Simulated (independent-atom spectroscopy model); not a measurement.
X-ray reflectivity of Al₂O₃ / SrTiO₃ / GaP / MgO

Simulated: specular X-ray reflectivity by Parratt recursion with Névot-Croce roughness and Henke factors; no beam divergence or background; θ is the grazing angle of incidence, not 2θ. Photon energy 8047.8 eV; layers from the top.

```tsv
layer	density (g/cm³)	thickness (nm)	roughness of its top (nm)
Al₂O₃	3.48	48.3	0.19
SrTiO₃	4.9	42	0.59
GaP	3.97	9.93	0.78
MgO	3.58	substrate	0.61
```

```csv
θ (°),log₁₀ R
0.06,0.00
0.07,0.00
0.08,0.00
0.09,0.00
0.1,0.00
0.11,0.00
0.12,0.00
0.13,-0.01
0.14,-0.01
0.15,-0.01
0.16,-0.01
0.17,-0.01
0.18,-0.01
0.19,-0.01
0.2,-0.01
0.21,-0.01
0.22,-0.01
0.23,-0.02
0.24,-0.02
0.25,-0.02
0.26,-0.04
0.27,-0.08
0.28,-3.18
0.29,-0.16
0.3,-0.40
0.31,-1.09
0.32,-0.69
0.33,-0.75
0.34,-0.91
0.35,-2.08
0.36,-1.54
0.37,-1.42
0.38,-1.37
0.39,-1.21
0.4,-1.38
0.41,-2.05
0.42,-2.18
0.43,-1.81
0.44,-1.84
0.45,-1.79
```

The reflectivity stays below one half from 0.3° on. Away from its ends the grid shows 5 minima deeper than 0.02 in log₁₀ R, and log₁₀ R is -1.8 at 0.45°.
